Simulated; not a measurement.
ScAl3N4 in space group P-6m2 (No. 187; Pearson symbol hP8) under volume change, plane-wave PAW PBE, shape and atoms relaxed at each volume.

```csv
V (Å³/atom),E − E(relaxed) (meV/atom),P (GPa),gap on the k-mesh (eV)
9.942,60.3,21.26,2.65
10.270,25.4,13.07,2.66
10.598,6.0,6.03,2.67
10.925,0.0,0.00,2.68
11.253,5.4,-5.18,2.55
11.581,20.7,-9.59,2.36
11.909,44.2,-13.33,2.17
```

Task: What does a third-order Birch–Murnaghan fit give for V₀, B₀ and B′?

Result: V₀ = 10.93 Å³/atom, B₀ = 185 GPa, B′ = 4.2.

The start of the workflow was typed in or built on a structure type; neither database checked (COD, Materials Project) lists it. Whether it is the stable phase at ambient conditions was not checked. The PBE relaxation kept the symmetry of its start; its stability against distortions is not shown here. The run is not spin-polarised.

Potentials: the earlier of the program's two PAW sets.
